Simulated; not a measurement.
Polymorphs of BN, each relaxed with HSE06 in a plane-wave PAW code:

A: wurtzite (P6_3mc)
a = b = 2.535 Å, c = 4.191 Å, α = β = 90.00°, γ = 120.00°

```tsv
atom	site	symmetry	x	y	z
B	2b	3m.	0.3333	0.6667	0.4999
N	2b	3m.	0.3333	0.6667	0.1253
```

B: zinc blende (F-43m)
a = b = c = 3.5962 Å, α = β = γ = 90.00°

```json
[
 {"atom": "N", "site": "4c", "symmetry": "-43m", "x": "0.2500", "y": "0.2500", "z": "0.2500"},
 {"atom": "B", "site": "4a", "symmetry": "-43m", "x": "0.0000", "y": "0.0000", "z": "0.0000"}
]
```

C: rock salt (Fm-3m)
a = b = c = 3.468 Å, α = β = γ = 90.00°

| atom | site | symmetry | x | y | z |
|---|---|---|---|---|---|
| N | 4a | m-3m | 0.0000 | 0.0000 | 0.0000 |
| B | 4b | m-3m | 0.5000 | 0.5000 | 0.5000 |

Question: Order them by energy per atom at 0 K (lowest first) at the level HSE06.

Answer: B (+0 meV/atom), A (+19 meV/atom), C (+1870 meV/atom)

Question: Give each one's gap.

Answer: A 6.52 eV; B 5.81 eV; C 2.36 eV.

Constructed cells (a structure type filled with these elements, in neither database checked): C. None of the three is the usual ambient phase, which is layered hexagonal BN (not compared here). All cells were relaxed under the symmetry of their starts (and spin orders); stability against distortions was not tested throughout.

Potentials: the later of the program's two PAW sets.
